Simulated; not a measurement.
TiPbO$_{3}$:
Space group P4mm (No. 99); a = 3.8388 Å, b = 3.8388 Å, c = 4.7817 Å, α = 90.00°, β = 90.00°, γ = 90.00°

```tsv
atom	site	symmetry	x	y	z
Pb	1a	4mm	0.0000	0.0000	0.9574
Ti	1b	4mm	0.5000	0.5000	0.5163
O	1b	4mm	0.5000	0.5000	0.1524
O	2c	2mm.	0.0000	0.5000	0.6275
```

Relaxed with PBE. PBE in a plane-wave PAW code gives a gap of 1.97 eV.

### Question
What gap does HSE06 give on the same cell (PAW)?

### Answer
3.24 eV, 1.27 eV more. The hybrid was solved on a coarser mesh and at special points; its gap is the smallest among all of these.

```
k  v1 PBE  c1 PBE  v1 HSE06  c1 HSE06
-  ------  ------  --------  --------
Γ   -1.17    1.97     -1.57      3.25
Z   -1.23    1.97     -1.47      3.24
M   -0.37    2.82         ?         ?
A   -0.38    2.98         ?         ?
R   -0.91    3.04         ?         ?
X    0.00    2.89         ?         ?
```

### Question
Top valence (v1) and lowest conduction level (c1) in eV from each method's valence maximum (which need not be a listed point): supply the withheld HSE06 values.

### Answer

- X, v1 HSE06: 0.00
- X, c1 HSE06: 3.90
- M, v1 HSE06: -0.72
- M, c1 HSE06: 4.07
- A, v1 HSE06: -0.72
- A, c1 HSE06: 4.20
- R, v1 HSE06: -0.93
- R, c1 HSE06: 4.39

Cost on shared cores: the PBE run (SCF on a 7×7×6 mesh, then bands and DOS) around 50 core-seconds (rough), the HSE06 run (SCF on 4×4×4, then a few points) around 2.6 core-minutes (rough); the tasks are unlike.

Its axis ratio c/a = 1.25 departs by over 6 % from that of the usual cell of this phase: another minimum, or an error of the functional. The cell was relaxed with PBE under the symmetry of its start; phonons on a q-mesh show no instability. No spin polarisation was allowed. Spin–orbit coupling is left out wherever it is not named.

Potentials: the later of the program's two PAW sets.
